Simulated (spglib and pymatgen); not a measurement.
SrTiO3 in I4/mcm

Space group I4/mcm (No. 140); a = 5.5316 Å, b = 5.5316 Å, c = 7.8294 Å, α = 90.00°, β = 90.00°, γ = 90.00°

```
atom  site  symmetry       x       y       z
----  ----  --------  ------  ------  ------
Sr      4b      -42m  0.0000  0.5000  0.2500
Ti      4c     4/m..  0.0000  0.0000  0.0000
O       8h      m.2m  0.2410  0.2590  0.0000
O       4a       422  0.0000  0.0000  0.2500
```

Task: How many optical modes are there at Γ, of which symmetry, and which show in IR and Raman spectra?

Result: Point group 4/mmm, 10 atoms in the primitive cell, 30 modes. Γ = A1g + 2A2g + B1g + 2B2g + 3Eg + A1u + 4A2u + B1u + 6Eu. Acoustic: A2u + Eu. IR active: 3A2u + 5Eu. Raman active: A1g + B1g + 2B2g + 3Eg. Silent: 2A2g + A1u + B1u. (Labels as in phonopy's character tables, standard setting.)

Coordinates from mp-551830 of the Materials Project (computed, not measured). (spglib and pymatgen; tolerance 0.01 Å.)
